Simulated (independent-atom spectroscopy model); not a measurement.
Simulated for a thin foil from relativistic binary-encounter-Bethe cross sections with tabulated yields, Coster-Kronig feeding and branching; no absorption or detector response. Only a fixed set of main lines is modelled (Kα, Kβ; from Sc Lℓ, Lη, Lα, Lβ1-4,6,15, Lγ1-3; from Gd Mα and Mβ, which are rough), and Siegbahn partners within 80 eV are merged at their weighted mean. Lines under 0.5 % are left out. Conditions: 100 keV beam, spectrum up to 20 keV.

Q: Which composition gives this spectrum?

| energy (keV) | relative intensity |
| --- | --- |
| 0.525 | 100.0 |
| 1.041 | 22.6 |
| 1.254 | 24.4 |
| 3.335 | 1.0 |
| 3.768 | 27.3 |
| 4.029 | 12.3 |
| 4.101 | 5.0 |
| 4.121 | 1.1 |
| 4.302 | 3.6 |
| 4.572 | 1.7 |
| 4.649 | 27.2 |
| 4.829 | 1.0 |
| 5.042 | 12.0 |
| 5.062 | 1.8 |
| 5.143 | 2.8 |
| 5.384 | 4.4 |
| 5.792 | 2.0 |
| 6.069 | 1.1 |

In this model the signal per atom, relative to the largest, is 0.610 for the peak at 0.525, 0.827 for the peak at 1.041, 0.892 for the peak at 1.254, 1.00 for the peak at 3.768, 0.994 for the peak at 4.649.

A. Na₂La₃MgTe₂O₆
B. NaLaMgTeO₆
C. Na₂La₂Mg₂TeO₆
D. Na₂La₂Mg₃TeO₁₂

A: B. Assignments: 0.525 O Kα1,2, 1.041 Na Kα1,2, 1.254 Mg Kα1,2, 3.335 Te Lℓ, 3.768 Te Lα1,2, 4.029 Te Lβ1, 4.101 Te Lβ3,4, 4.121 La Lℓ, 4.302 Te Lβ2,15, 4.572 Te Lγ1, 4.649 La Lα1,2, 4.829 Te Lγ2,3, 5.042 La Lβ1, 5.062 La Lβ4, 5.143 La Lβ3, 5.384 La Lβ2,15, 5.792 La Lγ1, 6.069 La Lγ2,3. Intensity over signal per atom gives O 100.0/0.610 ≈ 160, Na 22.6/0.827 ≈ 27, Mg 24.4/0.892 ≈ 27, Te 27.3/1.00 ≈ 27, La 27.2/0.994 ≈ 27, in the ratio 6 : 1 : 1 : 1 : 1.
